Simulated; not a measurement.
**Trial structures of AlOBr**

AlOBr was placed in 3 structures, taken from a database of computed structures, borrowed from other compounds or built from prototypes, and relaxed with PBEsol and then r2SCAN+rVV10, symmetry kept. Energies are static, from a final single point; gaps are the least over its mesh and special points. Computed values for non-magnetic cells; some structures come from databases, others from prototypes and may be hypothetical.

```csv
start,ends in,volume (Å³/atom),"energy, r2SCAN+rVV10 (meV/atom)","gap, r2SCAN+rVV10 (eV)",shaken (PBEsol)
YOF type (No. 166),R-3m,14.93,313,3.21,returns (6 atoms)
database cell Pca2_1 (12 atoms),Pca2_1,19.88,0,3.68,not tested
NaSnP type (No. 186),P6_3mc,15.60,408,2.04,returns (6 atoms)
```
Energies count from the lowest cell; the last column tells what a randomly displaced small cell does when relaxed without symmetry, which tests only the distortions that fit it.

Of the symmetric cells the lowest is the one started from database cell Pca2_1 (12 atoms), which ends in Pca2_1 (No. 29), 313 meV an atom below the next (YOF type (No. 166)). Other structures, not tried here, could lie lower.

The cells in order of energy (the first three):
- database cell Pca2_1 (12 atoms): Pca2_1, 19.88 Å³ an atom. Al is surrounded by 3 O at 1.79–1.81 Å and 1 Br at 2.23 Å; Br is surrounded by 1 Al at 2.23 Å; O is surrounded by 3 Al at 1.79–1.81 Å.
- YOF type (No. 166): R-3m, 14.93 Å³ an atom. Al is surrounded by 4 O at 1.97 Å and 3 Br at 2.64 Å; Br is surrounded by 3 Al at 2.64 Å; O is surrounded by 4 Al at 1.97 Å.
- NaSnP type (No. 186): P6_3mc, 15.60 Å³ an atom. Al has 3 O at 1.91 Å and 3 Br at 2.58 Å; Br has 3 Al at 2.58 Å; O has 3 Al at 1.91 Å.

The lowest symmetric cell:
```yaml
crystal:
  lattice:
    - [5.57077, 0.00000, 0.00000]
    - [0.00000, 8.64200, 0.00000]
    - [0.00000, 0.00000, 4.95460]
  atoms:
    - { symbol: Al, position: [0.09141, 0.09113, 0.98910] }
    - { symbol: Al, position: [0.90859, 0.90887, 0.48910] }
    - { symbol: Al, position: [0.59141, 0.90887, 0.98910] }
    - { symbol: Al, position: [0.40859, 0.09113, 0.48910] }
    - { symbol: Br, position: [0.99532, 0.33378, 0.09650] }
    - { symbol: Br, position: [0.00468, 0.66622, 0.59650] }
    - { symbol: Br, position: [0.49532, 0.66622, 0.09650] }
    - { symbol: Br, position: [0.50468, 0.33378, 0.59650] }
    - { symbol: O, position: [0.37225, 0.03531, 0.14339] }
    - { symbol: O, position: [0.62775, 0.96469, 0.64339] }
    - { symbol: O, position: [0.87225, 0.96469, 0.14339] }
    - { symbol: O, position: [0.12775, 0.03531, 0.64339] }
```

Spin-orbit coupling is left out.

Wall times with 6 to 12 atoms in the input: r2SCAN+rVV10 single point (3 runs), 9.5 to 45 s each; PBEsol relaxation (5 runs), 23 to 36 s each; r2SCAN+rVV10 relaxation (3 runs), 33 s to 2.2 min each. They ran on 2 to 4 threads of AMD EPYC 9R45 (Zen 5) or Arm Neoverse V1. Launch command of the longest: `dft run input.yaml --threads 4 --pin off --max-ram 4608MiB --backend cpu --events-out ev --progress --plain --runs-dir out`. The times give a sense of scale, and aren't a controlled comparison. The hosts were shared, so the times are rough. The program was a development build.
